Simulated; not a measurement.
Na₂S:
Space group Fm-3m (No. 225); a = b = c = 6.384 Å, α = β = γ = 90.00°

| atom | site | symmetry | x | y | z |
|---|---|---|---|---|---|
| Na | 8c | -43m | 0.2500 | 0.2500 | 0.2500 |
| S | 4a | m-3m | 0.0000 | 0.0000 | 0.0000 |
(The calculation used a cell of 3 atoms; values per cell refer to that cell.)

Relaxed with LDA.

Q: Give the optical modes at the zone centre with their infrared and Raman activity from DFPT, LDA (plane waves, PAW).

A: Transverse frequencies, without the LO–TO term; a row sums one degenerate level.

```tsv
ω (cm⁻¹)	degeneracy	IR ((D/Å)²/amu)	Raman (Å⁴/amu)	activity	symmetry
198	3	0.00	5.2	Raman	T2g
220	3	12.97	0	IR	T1u
```

Q: How high does the top mode go among those that the LO–TO term moves?

A: 296 cm⁻¹ for q along x.

The cell was relaxed with LDA under the symmetry of its start; phonons on a q-mesh show no instability.

Potentials: the later of the program's two PAW sets.
